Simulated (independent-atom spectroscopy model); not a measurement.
# Electron backscattering and penetration of EuAl₂Au₂

Material: EuAl₂Au₂, density 9.684 g/cm³ (from a DFT-relaxed cell). Monte Carlo simulation with 6000 electron tracks, free-atom Dirac elastic cross sections and the Joy-Luo stopping power; no straggling, secondaries or channelling.

Input settings:

```yaml
task: "sem"
elements: ["Eu", "Al", "Au"]
counts: [1, 2, 2]
density: 9.684   # g/cm^3
beam_energy: [3, 5, 15]   # keV
tilt: 70   # deg
```

Beam tilt 70° from the normal.

```
beam (keV)  backscatter coefficient  mean exit energy / beam energy  depth holding 99 % of tracks (nm)  median deposition depth (nm)  radius holding 90 % of exits (nm)
         3                     0.62                            0.79                                 53                            11                                 31
         5                     0.64                            0.81                                110                            25                                 64
        15                     0.68                            0.84                                570                           140                                320
```

Run: 0.50 s of CPU time on 1 thread of Intel(R) Xeon(R) Processor @ 2.60GHz (shared host), peak memory 0.87 GiB.
